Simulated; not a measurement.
InBi (zinc blende, F-43m) at seven volumes, LDA (plane waves, PAW), scaled uniformly. One row is withheld.

```tsv
V (Å³/atom)	P (GPa)
33.375	4.64
34.475	2.81
35.576	1.29
36.676	0.00
37.776	?
38.876	-1.99
39.977	-2.75
```

### Question
Fit the shown pressures and predict the withheld one.

### Answer
P = (3/2)B₀(x^(7/2) − x^(5/2))[1 + (3/4)(B′ − 4)(x − 1)] with x = (V₀/V)^(2/3). Least squares on the six rows gives V₀ = 36.676 Å³/atom, B₀ = 39.2 GPa, B′ = 4.79. At V = 37.776, x = 0.9805 and P = -1.08 GPa. The run itself gave -1.08 GPa.

The workflow started from a Materials Project entry (that database holds measured and hypothetical structures alike); the Crystallography Open Database copy checked does not list it. COD files the formula under space group No. 129, so this cell is another polymorph or a model. Its standing as an ambient phase is unchecked. Symmetry was held in the LDA relaxation; phonons on a q-mesh show no instability. Scalar-relativistic: spin–orbit coupling is off unless named, which matters more the heavier the elements.

Potentials: the later of the program's two PAW sets.
